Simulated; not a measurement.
# How far is this Al2Ru3 from the hull?

Computed with an electronic-structure code, DFT PBE, scalar-relativistic, plane waves, PAW. All cells share a 420 eV cutoff and Γ-centred k meshes spaced at most about 0.3 Å⁻¹ (about 0.25 or finer for metals, 2π included). No spin polarisation.

Energies over the elements count from the elements' standard structures at the same level, with no fitted energy shifts.

These are static total energies at zero pressure.

The competitors are the elements and 6 reference phases of this chemical system (from databases or known types: Al13Ru4, Al2Ru, Al3Ru, Al3Ru2, Al6Ru, AlRu), relaxed at the same level; other known phases may be missing.

The candidate was reached from: Co3Ge2 type (P-6m2).

```
CELL_PARAMETERS angstrom
4.24008 0.00000 0.00000
-2.12004 3.67202 0.00000
0.00000 0.00000 5.04313
ATOMIC_POSITIONS crystal
Al 0.00000 0.00000 0.00000
Al 0.33333 0.66667 0.50000
Ru 0.66667 0.33333 0.23450
Ru 0.66667 0.33333 0.76550
Ru 0.00000 0.00000 0.50000
```

The lowest competing mixture at this composition:

| phase | space group | source | share of atoms | ΔE_f (eV/atom) |
| --- | --- | --- | --- | --- |
| Ru | - | element | 0.2000 | 0.000 |
| AlRu | Pm-3m (No. 221) | Materials Project | 0.8000 | -0.638 |

Question: What are the hull's energy here, the candidate's formation energy and its margin?

Answer: The hull lies at -0.510 eV/atom, the weighted sum of the last column. The candidate has -0.076 eV/atom, which is 0.43 eV/atom above it. The candidate matches no cell in the subsets of the Crystallography Open Database and the Materials Project at hand. A phase this far over the hull is unlikely to be made.
